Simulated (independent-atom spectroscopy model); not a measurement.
Calculated for a thin film: kinematic factor at the mean atomic weight, Rutherford cross section in the laboratory frame with L'Ecuyer screening, area = atoms × cross section. Energy loss, isotope splitting and nuclear resonances are left out, resolution is ideal, and atoms about as light as the ion give no peak. Conditions: 0.2 MeV ¹H ions, scattering angle 170°.

**Question.** Which composition gives this spectrum?

```tsv
energy (keV)	relative intensity
186.9	7.0
194.5	100.0
```

In this model the signal per atom, relative to the largest, is 0.211 for the peak at 186.9, 1.00 for the peak at 194.5.

A. NdCo₅
B. Nd₂Co₃
C. Nd₃Co
D. NdCo₂

**Answer.** C. Assignments: 186.9 Co, 194.5 Nd. Intensity over signal per atom gives Co 7.0/0.211 ≈ 33, Nd 100.0/1.00 ≈ 100, in the ratio 1 : 3.
